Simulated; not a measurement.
Input file for the program:

Input:
```yaml
crystal:
  lattice:
    - [4.307763653, 0.0, 0.0]
    - [-2.1538818265, 3.730632757, 0.0]
    - [0.0, 0.0, 7.1244950629]
  atoms:
    - { symbol: Sr, position: [0.3333333333, 0.6666666667, 0.25] }
    - { symbol: Sr, position: [0.6666666667, 0.3333333333, 0.75] }
kpoints:
  mp_grid: { grid: [11, 11, 6] }
hamiltonian:
  xc: r2scan
  pseudopotentials: { kind: paw }
scf:
  occupations: { method: gaussian, width: 0.1 }
relax:
  f_tol: 0.01
  max_steps: 60
  cell: { stress_tol: 0.004 }
output: { eigenvalues: true }
```

Output (shortened):

```
Pseudopotential: Sr, paw, valence charge 10
Functional definition: r2SCAN
Crystal: 2 atoms, lattice volume = 114.496 Å³
Basis set: ecut = 500 eV, 2899 PW (Γ), exchange–correlation on 128×128×216 points (64 copies of the dense FFT grid, shifted against one another)
Bands: 14, of which v1, the nominal top of the filled ones, is band 10 counted from 1 (9 counted from 0)
Symmetry: 24 space group operations
Space group: P63/mmc (ITA 194), of the structure as read, at distance tolerance 4.9e-5 Å
k-points: 64 of 726
SCF iter   1: F=—  HF=-7110.189803 eV  |F-HF|=—  |Δ(HF+E_count)|=         —  Δρ=3.07e-3  dr2=2.27e-2  dr2_τ=4.06e-3  ethr=1.77e-3  ⟨swp⟩=8.2  Hψ=6779  notcnv=0
preconditioner: auto → Kerker (q_TF=auto, 2.040 Å⁻¹)
SCF iter   2: F=—  HF=-7110.229884 eV  |F-HF|=—  |Δ(HF+E_count)|=   4.01e-2  Δρ=2.34e-3  dr2=1.24e-2  dr2_τ=1.66e-4  ethr=1.14e-4  ⟨swp⟩=2.4  Hψ=2145  notcnv=0
SCF iter   3: F=—  HF=-7110.229649 eV  |F-HF|=—  |Δ(HF+E_count)|=   2.35e-4  Δρ=7.17e-4  dr2=1.48e-3  dr2_τ=1.84e-4  ethr=6.19e-5  ⟨swp⟩=2.0  Hψ=1307  notcnv=0
SCF iter   4: F=—  HF=-7110.229387 eV  |F-HF|=—  |Δ(HF+E_count)|=   2.62e-4  Δρ=3.90e-4  dr2=5.02e-5  dr2_τ=9.11e-6  ethr=7.40e-6  ⟨swp⟩=2.9  Hψ=1417  notcnv=0
SCF iter   5: F=—  HF=-7110.229410 eV  |F-HF|=—  |Δ(HF+E_count)|=   2.36e-5  Δρ=6.07e-5  dr2=2.90e-6  dr2_τ=5.88e-7  ethr=2.51e-7  ⟨swp⟩=2.2  Hψ=1134  notcnv=0
SCF iter   6: F=—  HF=-7110.229410 eV  |F-HF|=—  |Δ(HF+E_count)|=   4.75e-8  Δρ=1.85e-5  dr2=1.77e-7  dr2_τ=8.53e-8  ethr=1.45e-8  ⟨swp⟩=2.9  Hψ=1541  notcnv=0
SCF iter   7: F=-7110.229411 eV  HF=-7110.229411 eV  |F-HF|=1.59e-9  |Δ(HF+E_count)|=   2.73e-7  Δρ=1.61e-6  dr2=2.62e-9  dr2_τ=5.99e-10  ethr=5.00e-10  ⟨swp⟩=7.4  Hψ=4944  notcnv=0
SCF 1 converged in 7 iterations: F = -7110.229411 eV  dr2 = 2.62e-9
relax step   1: F+E_penalty+E_count = -7110.22941062 eV  Δ(F+E_penalty+E_count) = +0.000e0 eV  max|allowed force component| = 3.701e-17 eV/Å  Δτ_max = 0.0000 Å  P = -0.020 GPa  Ω = 114.496 Å³  (7 SCF iters, dr2 threshold 1.00e-7 eV, accepted)
Crystal: 2 atoms, lattice volume = 114.425 Å³
iter 1 solved again at ethr=1.74e-8 eV; its pass at ethr=3.10e-3 eV (dr2=3.48e-6 eV) is discarded
SCF iter   1: F=—  HF=-7110.229418 eV  |F-HF|=—  |Δ(HF+E_count)|=         —  Δρ=1.56e-5  dr2=2.85e-7  dr2_τ=5.74e-6  ethr=1.74e-8  ⟨swp⟩=3.0  Hψ=7739  notcnv=0
preconditioner: auto → Kerker (q_TF=auto, 2.040 Å⁻¹)
SCF iter   2: F=—  HF=-7110.229438 eV  |F-HF|=—  |Δ(HF+E_count)|=   2.02e-5  Δρ=9.01e-6  dr2=1.86e-7  dr2_τ=5.19e-9  ethr=1.42e-9  ⟨swp⟩=3.0  Hψ=1675  notcnv=0
SCF iter   3: F=—  HF=-7110.229438 eV  |F-HF|=—  |Δ(HF+E_count)|=   4.71e-8  Δρ=5.53e-6  dr2=8.07e-8  dr2_τ=2.81e-10  ethr=9.31e-10  ⟨swp⟩=1.0  Hψ=896  notcnv=0
SCF iter   4: F=-7110.229438 eV  HF=-7110.229438 eV  |F-HF|=1.06e-10  |Δ(HF+E_count)|=   1.11e-8  Δρ=9.55e-7  dr2=2.36e-9  dr2_τ=5.38e-11  ethr=1.72e-11  ⟨swp⟩=4.0  Hψ=4459  notcnv=0
SCF 2 converged in 4 iterations: F = -7110.229438 eV  dr2 = 2.36e-9
relax step   2: F+E_penalty+E_count = -7110.22943811 eV  Δ(F+E_penalty+E_count) = -2.749e-5 eV  max|allowed force component| = 1.041e-16 eV/Å  Δτ_max = 0.0000 Å  P = -0.013 GPa  Ω = 114.425 Å³  energy of the carried Pulay correction = +5.980e-6 eV  (4 SCF …
Crystal: 2 atoms, lattice volume = 114.292 Å³
iter 1 solved again at ethr=3.98e-8 eV; its pass at ethr=3.10e-3 eV (dr2=7.95e-6 eV) is discarded
SCF iter   1: F=—  HF=-7110.229404 eV  |F-HF|=—  |Δ(HF+E_count)|=         —  Δρ=2.62e-5  dr2=8.04e-7  dr2_τ=1.61e-5  ethr=3.98e-8  ⟨swp⟩=3.0  Hψ=7748  notcnv=0
preconditioner: auto → Kerker (q_TF=auto, 2.040 Å⁻¹)
SCF iter   2: F=—  HF=-7110.229462 eV  |F-HF|=—  |Δ(HF+E_count)|=   5.88e-5  Δρ=1.51e-5  dr2=5.38e-7  dr2_τ=1.48e-8  ethr=4.02e-9  ⟨swp⟩=3.0  Hψ=1688  notcnv=0
SCF iter   3: F=—  HF=-7110.229463 eV  |F-HF|=—  |Δ(HF+E_count)|=   1.33e-7  Δρ=9.34e-6  dr2=2.33e-7  dr2_τ=7.82e-10  ethr=2.69e-9  ⟨swp⟩=1.0  Hψ=896  notcnv=0
SCF iter   4: F=—  HF=-7110.229463 eV  |F-HF|=—  |Δ(HF+E_count)|=   3.00e-8  Δρ=1.47e-6  dr2=5.33e-9  dr2_τ=9.98e-11  ethr=1.16e-9  ⟨swp⟩=2.5  Hψ=1363  notcnv=0
SCF iter   5: F=-7110.229463 eV  HF=-7110.229463 eV  |F-HF|=2.22e-10  |Δ(HF+E_count)|=  4.66e-10  Δρ=5.38e-7  dr2=3.67e-10  dr2_τ=4.42e-11  ethr=6.80e-12  ⟨swp⟩=5.2  Hψ=3723  notcnv=0
SCF 3 converged in 5 iterations: F = -7110.229463 eV  dr2 = 3.67e-10
relax step   3: F+E_penalty+E_count = -7110.22946259 eV  Δ(F+E_penalty+E_count) = -2.448e-5 eV  max|allowed force component| = 1.087e-16 eV/Å  Δτ_max = 0.0000 Å  P =  0.000 GPa  Ω = 114.292 Å³  energy of the carried Pulay correction = +1.716e-5 eV  (5 SCF …
Crystal: 2 atoms, lattice volume = 114.292 Å³
iter 1 solved again at ethr=2.91e-7 eV; its pass at ethr=3.10e-3 eV (dr2=5.82e-5 eV) is discarded
SCF iter   1: F=—  HF=-7110.229446 eV  |F-HF|=—  |Δ(HF+E_count)|=         —  Δρ=3.11e-6  dr2=2.00e-9  dr2_τ=8.00e-9  ethr=2.91e-7  ⟨swp⟩=4.1  Hψ=10191  notcnv=0
preconditioner: auto → Kerker (q_TF=auto, 2.040 Å⁻¹)
SCF iter   2: F=—  HF=-7110.229445 eV  |F-HF|=—  |Δ(HF+E_count)|=   1.52e-6  Δρ=1.50e-6  dr2=5.94e-10  dr2_τ=5.04e-10  ethr=1.00e-11  ⟨swp⟩=4.2  Hψ=2559  notcnv=0
SCF iter   3: F=—  HF=-7110.229445 eV  |F-HF|=—  |Δ(HF+E_count)|=  6.61e-10  Δρ=7.30e-7  dr2=1.52e-10  dr2_τ=1.16e-10  ethr=2.97e-12  ⟨swp⟩=2.0  Hψ=1533  notcnv=0
SCF iter   4: F=—  HF=-7110.229445 eV  |F-HF|=—  |Δ(HF+E_count)|=  2.21e-10  Δρ=7.25e-8  dr2=1.01e-11  dr2_τ=1.09e-12  ethr=7.62e-13 (applied; sched 1.00e-12)  ⟨swp⟩=2.2  Hψ=1422  notcnv=0
SCF iter   5: F=—  HF=-7110.229445 eV  |F-HF|=—  |Δ(HF+E_count)|=    0.00e0  Δρ=1.31e-8  dr2=2.59e-13  dr2_τ=2.58e-14  ethr=5.04e-14 (applied; sched 1.00e-12)  ⟨swp⟩=2.0  Hψ=1520  notcnv=0
SCF iter   6: F=-7110.229445 eV  HF=-7110.229445 eV  |F-HF|=2.73e-12  |Δ(HF+E_count)|=  1.82e-12  Δρ=3.47e-9  dr2=2.79e-14  dr2_τ=5.29e-16  ethr=1.00e-12  ⟨swp⟩=5.7  Hψ=4068  notcnv=0
SCF 4 converged in 6 iterations: F = -7110.229445 eV  dr2 = 2.79e-14
relax step   4: F+E_penalty+E_count = -7110.22944454 eV  Δ(F+E_penalty+E_count) = +1.805e-5 eV  max|allowed force component| = 1.041e-16 eV/Å  Δτ_max = 0.0000 Å  P =  0.000 GPa  Ω = 114.292 Å³  stress off target by 5.36e-4 GPa  SCF on the basis re-selected at …
basis re-selected at this cell: Δ(F+E_penalty+E_count) = +1.805e-5 eV, ΔP =  0.000 GPa vs the last step
the relaxation is at rest under the 24 symmetry operations that the run kept from its start: a minimum is not shown …
SCF converged after 6 iterations
Stability not checked: this state was not tested for a lower state beside it, because too few of the mixer's solves of this state at the end of the SCF gave a …
Free energy (F): -7110.229445 eV
Harris-Foulkes:  -7110.229445 eV  (|F-HF|=2.73e-12)
Internal energy: -7110.221753 eV  (E = F + TS)
E sigma→0 (E₀):  -7110.225599 eV
Entropy (-TS):   -0.007691 eV (-3.846 meV/atom)
Fermi energy:    4.864081 eV
--- Per-component energies (eV) ---
  E_band       = -292.831080
  E_kinetic    = 483.202774
  E_local      = -1561.106754  (includes V_loc(G=0)·N_el)
  E_nonlocal   = 404.270511
  E_hartree    = 396.782855
  E_xc         = -321.936945
  E_vxc        = -348.019061  (∫ρ·V_xc dr)
  E_paw        = -5431.444449  (= ΣΔE_a)
  E_vpaw       = -83.400646  (= ΣTr[D̂ρ^β])
  E_aug_tail   = -0.000001  (compensation charges beyond the density's cutoff)
  E_vtau       = 18.656385  (kinetic-family band-sum trace: ∫τ·v_τ [+ j·A + Jᵃ·Aᵃ] dr)
  E_ewald      = -1079.697672
  E_core_change = -0.292073  (= ΣΔE_core)
  E_smearing   = -0.007691  (= −TS)
  E_closure    =  0.000000  (closes the sum)
  Σ components = -7110.229445   (vs F -7110.229445, Δ=0.00e0)
  [band-id]    e_kinetic+e_local+e_nonlocal+2·e_hartree+e_vxc+e_vpaw+e_augmentation_tail+e_vtau = -292.831081   (vs E_band -292.831080, Δ=-1.12e-6)
--- Forces (eV/Å), atoms counted from 1 ---
  atom   1  Sr     0.00000000     0.00000000     0.00000000
  atom   2  Sr     0.00000000     0.00000000     0.00000000
  max |Σ_I F_I| component: 2.78e-17 eV/Å
--- Stress (GPa, compression-positive) ---
       -0.000177       0.000000       0.000000
        0.000000      -0.000177       0.000000
        0.000000       0.000000      -0.000536
  P = ⅓ Tr σ = -0.0003 GPa (-0.003 kbar)
--- Band table (eV; the first three rows and the last of 64) ---
  k-point 0: bands = ["-33.1859", "-33.1739", "-14.6181", "-14.4770", "-14.4770", "-14.4542", "-14.4542", "-14.4428", "1.0350", "3.7264", "4.6773", "7.3874", "7.4554", "7.4554"]
  k-point 1: bands = ["-33.1851", "-33.1747", "-14.6066", "-14.4754", "-14.4754", "-14.4558", "-14.4558", "-14.4549", "1.1465", "3.3066", "5.0487", "7.2231", "7.4254", "7.4254"]
  k-point 2: bands = ["-33.1829", "-33.1769", "-14.5752", "-14.4876", "-14.4713", "-14.4713", "-14.4599", "-14.4599", "1.4716", "2.6239", "5.6365", "6.7944", "7.4054", "7.4054"]
  k-point 63: bands = ["-33.1697", "-33.1697", "-14.5998", "-14.5998", "-14.5582", "-14.5582", "-14.4802", "-14.4802", "4.8007", "4.8007", "5.1306", "5.1306", "5.5609", "5.5609"]
--- Relaxed structure (3 steps of the walk, 3 accepted, 1 SCFs on fresh bases) ---
  F+E_penalty+E_count = -7110.22944454 eV   max|allowed force component| = 1.041e-16 eV/Å   (the final SCF, on the basis selected at the relaxed cell)
  cell:  # Å, volume = 114.2919 Å³
    - [4.302596779063481, 0.0, 0.0]
    - [-2.1512983895317404, 3.7261581129100763, 0.0]
    - [0.0, 0.0, 7.128917243933319]
  atoms:
    - { symbol: Sr, position: [0.3333333333333333, 0.6666666666666666, 0.24999999999999997] }
    - { symbol: Sr, position: [0.6666666666666666, 0.3333333333333333, 0.7499999999999999] }
```

Cost: about 50 core-seconds (a rough figure) on shared cores.

Space group P6_3/mmc (hcp (Mg type)). The workflow started from a Materials Project entry (that database holds measured and hypothetical structures alike); the Crystallography Open Database files this formula in space group No. 194, but the cells were not matched. It is not the phase usual at ambient conditions (space group No. 225). Symmetry was held in the r²SCAN relaxation; its stability against distortions is not shown here. Spin–orbit coupling is left out wherever it is not named.

Potentials: the later of the program's two PAW sets.

The program is a plane-wave DFT code.
